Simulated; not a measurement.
```cif
data_Fe8
_chemical_formula_sum 'Fe8'
_space_group_name_H-M_alt 'Fd-3m :1'
_space_group_IT_number 227
_space_group_name_Hall 'F 4d 2 3 -1d'
_cell_length_a 4.80448
_cell_length_b 4.80448
_cell_length_c 4.80448
_cell_angle_alpha 90.000
_cell_angle_beta 90.000
_cell_angle_gamma 90.000
loop_
_atom_site_label
_atom_site_type_symbol
_atom_site_symmetry_multiplicity
_atom_site_Wyckoff_symbol
_atom_site_fract_x
_atom_site_fract_y
_atom_site_fract_z
_atom_site_occupancy
Fe1 Fe 8 a 0.00000 0.00000 0.00000 1
```

Q: What layers does a cut along (110) meet, and what is the surface unit cell?

A: Surface mesh 3.397 Å × 4.804 Å, angle 90.0°, area 16.32 Å². The stacking repeats (up to a lateral shift) every 1.699 Å. Layers (atoms within 0.1 Å grouped), per mesh:

```tsv
layer	height (Å)	atoms	gap to next (Å)
1	0.00	Fe2	1.70
```

Relaxed structure: PBEsol, not spin-polarised, no dispersion term. This is a model phase: the elements were set into a structure type, and it need not exist. By spglib and pymatgen, symprec 0.01 Å.
